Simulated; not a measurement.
Trial structure of Ga₅Ni, not yet relaxed:

```
CELL_PARAMETERS angstrom
5.13141 0.00000 0.00000
0.00000 5.15846 0.00000
0.00000 0.00000 4.35350
ATOMIC_POSITIONS crystal
Ga 0.50000 0.00000 0.83997
Ga 0.25066 0.00000 0.19526
Ga 0.74934 0.00000 0.19526
Ga 0.00000 0.79282 0.71054
Ga 0.00000 0.20718 0.71054
Ni 0.50000 0.50000 0.62720
```

Level of theory: DFT PBE, scalar-relativistic, plane waves, PAW. Settings: cutoff 420 eV, Γ-centred mesh 4×4×4 on the computed 6-atom cell, Gaussian smearing of 0.10 eV; collinear spin from starting moments 0.0 0.0 0.0 0.0 0.0 2.0 μB.

Formation energies are uncorrected and refer to the elements' standard structures at the same level.

Question: How far from equilibrium is it?

Answer: The pressure is 16.3 GPa (the mean over three directions, positive in compression), the largest force is 10.79 eV/Å, and the energy is +1.05 eV/atom against the elements. The shortest distance is 2.01 Å.

Question: Is it a good guess?

Answer: A rough one: relaxing gains about 0.82 eV/atom (the start's value is from the coarse mesh, so the gain is rough) in 17 ionic steps and ends at +0.23 eV/atom on the finer mesh. The symmetry stays Pmm2 (No. 25). The volume per atom grows by 6.2 %, from 19.2 to 20.4 Å³. The shortest distance goes from 2.01 Å (Ga–Ga) to 2.31 Å (Ga–Ga). Conventional cell: a = 4.758 Å, b = 4.852 Å, c = 5.301 Å. Ga on a site of symmetry mm2 is surrounded by 2 Ni at 2.56 Å, 6 Ga at 2.75–2.82 Å and 2 Ga at 3.00 Å; around Ga on a site of symmetry m lie 2 Ga at 2.41–2.45 Å, 4 Ga at 2.82–3.00 Å and 2 Ni at 3.22 Å; Ni is surrounded by 2 Ga at 2.56 Å, 4 Ga at 2.73 Å and 4 Ga at 3.22 Å; 1 more site not described.

The last run used an 8×8×8 mesh for its 6-atom cell and Gaussian smearing of 0.10 eV. Trial moments died out on the coarse mesh, so the last step has no spin; another magnetic start might hold. The relaxation can't lower the symmetry of the start, and the grade says only how near the guess is to its own end. A structure relaxed within its symmetry needn't be a true minimum. Another cell of Ga5Ni relaxed alike, in Fmmm, lies 233 meV/atom lower, so this cell isn't the stable form at this level.

Wall times with 6 atoms in the input, where recorded: PBE single point, 34 s; PBE cell relaxation (3 runs), 1.8 to 7.2 min each. They ran on 4 threads of Arm Neoverse N1 or Arm Neoverse V2. Launch command: `dft run input.yaml --threads 4 --pin off --max-ram 8192MiB --backend cpu --events-out ev --progress --plain --runs-dir out`. This isn't a like-for-like benchmark. The hosts were shared, so the times are rough. The program was a development build.
